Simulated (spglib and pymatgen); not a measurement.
MgBr₂: one structure

Space group P-3m1 (No. 164); a = b = 3.8575 Å, c = 6.4019 Å, α = β = 90.00°, γ = 120.00°

| atom | site | symmetry | x | y | z |
|---|---|---|---|---|---|
| Mg | 1a | -3m. | 0.0000 | 0.0000 | 0.0000 |
| Br | 2d | 3m. | 0.3333 | 0.6667 | 0.2335 |

**Question.** Which reflections appear in the electron diffraction pattern down [112]?

**Answer.** one of each Friedel pair, out to 0.90 1/Å (kinematic intensities, thin crystal, no double diffraction; above 0.5 % of the strongest):

```tsv
hkl	g (1/Å)	d (Å)	I (%)
1 -1 0	0.299	3.341	19
1 1 -1	0.541	1.847	12
2 -2 0	0.599	1.670	9.2
2 0 -1	0.619	1.616	49
0 2 -1	0.619	1.616	100
3 -1 -1	0.807	1.239	53
1 -3 1	0.807	1.239	26
3 -3 0	0.898	1.114	58
```

Coordinates from mp-30034 of the Materials Project (computed, not measured). By spglib and pymatgen, symprec 0.01 Å.
